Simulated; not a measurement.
Total density of states per atom from DFT-PBE with PAW potentials, in 0.25 eV bins, energy from the Fermi level:

```
E (eV) | states/eV/atom
    -7.85 |  0.00
    -7.60 |  0.02
    -7.35 |  0.04
    -7.10 | # 0.05
    -6.85 | # 0.07
    -6.60 | # 0.08
    -6.35 | # 0.09
    -6.10 | # 0.10
    -5.85 | # 0.12
    -5.60 | # 0.14
    -5.35 | # 0.16
    -5.10 | ## 0.18
    -4.85 | ## 0.22
    -4.60 | ### 0.27
    -4.35 | ##### 0.51
    -4.10 | ######## 0.86
    -3.85 | ######### 0.97
    -3.60 | ############ 1.24
    -3.35 | ################ 1.65
    -3.10 | ########## 1.07
    -2.85 | ####### 0.75
    -2.60 | ######### 0.92
    -2.35 | ################### 1.97
    -2.10 | ################### 1.98
    -1.85 | ################ 1.67
    -1.60 | ################ 1.69
    -1.35 | ###################### 2.28
    -1.10 | #################### 2.07
    -0.85 | ########## 1.04
    -0.60 | ###### 0.66
    -0.35 | ####### 0.74
    -0.10 | #### 0.43
     0.15 | ### 0.31
     0.40 | ###### 0.61
     0.65 | ############# 1.35
     0.90 | ###################### 2.32
     1.15 | ############################## 3.17
     1.40 | ############################ 2.94
     1.65 | ################## 1.92
     1.90 | ############### 1.56
     2.15 | ################### 1.96
     2.40 | ############ 1.27
     2.65 | ######## 0.89
     2.90 | #### 0.39
     3.15 | #### 0.40
     3.40 | ### 0.36
     3.65 | ### 0.34
     3.90 | ### 0.32
     4.15 | ### 0.31
     4.40 | ### 0.30
     4.65 | ### 0.29
```

Question: Which of these materials gives this?
A. TaSi2, fluorite
B. Hf, bcc (W type)
C. GeS, P4/nmm (Ge on 2c, S on 2a)
D. Cr, bcc (W type)

Answer: D, Cr, bcc (W type). Within 0.5 eV of the Fermi level: Cr 3d 88 %, Cr 4s 5 %, outside the projected shells 6 %. Projections are on Löwdin-orthogonalised atomic valence shells; empty p or d shells of many metals are not among them.

Space group Im-3m (bcc (W type)). Symmetry was held in the PBE relaxation, as lowered by the spin order. Magnetic state: antiferromagnetic, chosen from 4 collinear starts compared on coarse meshes (ties went to the first, and starts can fall back to one state), not a proven ground state. Textbook magnetic order: a spin-density-wave antiferromagnet.

Potentials: the later of the program's two PAW sets.
